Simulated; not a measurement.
A starting guess for Ti₂Ga:

```yaml
crystal:
  lattice:
    - [4.51000, 0.00000, 0.00000]
    - [-2.25500, 3.90577, 0.00000]
    - [0.00000, 0.00000, 5.50000]
  atoms:
    - { symbol: Ti, position: [0.33333, 0.66667, 0.75000] }
    - { symbol: Ti, position: [0.66667, 0.33333, 0.25000] }
    - { symbol: Ti, position: [0.00000, 0.00000, 0.00000] }
    - { symbol: Ti, position: [0.00000, 0.00000, 0.50000] }
    - { symbol: Ga, position: [0.33333, 0.66667, 0.25000] }
    - { symbol: Ga, position: [0.66667, 0.33333, 0.75000] }
```

Task: What pressure does plane-wave PAW r²SCAN find here?

Result: -1.4 GPa.

Task: Cell and atoms are relaxed under the start's symmetry. What changes?

Result: The volume shrinks by 1.2 % and the energy changes by -1 meV/atom; space group P6_3/mmc. Structure at the end of this first relaxation, on a coarse k-mesh:
```yaml
crystal:
  lattice:
    - [4.50172, 0.00000, 0.00000]
    - [-2.25086, 3.89860, 0.00000]
    - [0.00000, 0.00000, 5.45536]
  atoms:
    - { symbol: Ti, position: [0.33333, 0.66667, 0.75000] }
    - { symbol: Ti, position: [0.66667, 0.33333, 0.25000] }
    - { symbol: Ti, position: [0.00000, 0.00000, 0.00000] }
    - { symbol: Ti, position: [0.00000, 0.00000, 0.50000] }
    - { symbol: Ga, position: [0.33333, 0.66667, 0.25000] }
    - { symbol: Ga, position: [0.66667, 0.33333, 0.75000] }
```

The workflow started from an entry of the Crystallography Open Database (COD). Its standing as an ambient phase is unchecked. The cell was relaxed with r²SCAN under the symmetry of its start; whether a distortion lowers the energy is not shown. The run is not spin-polarised.

Potentials: the later of the program's two PAW sets.
